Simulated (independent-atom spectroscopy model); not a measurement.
X-ray reflectivity of WO₃ / Rh / GaP / V / MgO

Simulated: specular X-ray reflectivity by Parratt recursion with Névot-Croce roughness and Henke factors; no beam divergence or background; θ is the grazing angle of incidence, not 2θ. Photon energy 10000 eV; layers from the top.

```csv
layer,density (g/cm³),thickness (nm),roughness of its top (nm)
WO₃,6.82,6.19,0.92
Rh,11.71,41.7,0.83
GaP,3.98,2.78,0.43
V,5.5,2.87,0.31
MgO,3.58,substrate,0.46
```

(θ (°), log₁₀ R): (0.060, -0.01), (0.070, -0.01), (0.080, -0.01), (0.090, -0.01), (0.100, -0.02), (0.110, -0.02), (0.120, -0.02), (0.130, -0.02), (0.140, -0.02), (0.150, -0.03), (0.160, -0.03), (0.170, -0.03), (0.180, -0.03), (0.190, -0.04), (0.200, -0.04), (0.210, -0.04), (0.220, -0.05), (0.230, -0.05), (0.240, -0.06), (0.250, -0.06), (0.260, -0.07), (0.270, -0.07), (0.280, -0.08), (0.290, -0.09), (0.300, -0.10), (0.310, -0.12), (0.320, -0.14), (0.330, -0.17), (0.340, -0.20), (0.350, -0.25), (0.360, -0.34), (0.370, -0.52), (0.380, -0.88), (0.390, -1.07), (0.400, -1.36), (0.410, -2.00), (0.420, -1.77), (0.430, -1.51), (0.440, -1.58), (0.450, -2.02)

The reflectivity stays below one half from 0.36° on. Away from its ends the grid shows 1 minimum deeper than 0.02 in log₁₀ R, and log₁₀ R is -2.0 at 0.45°.
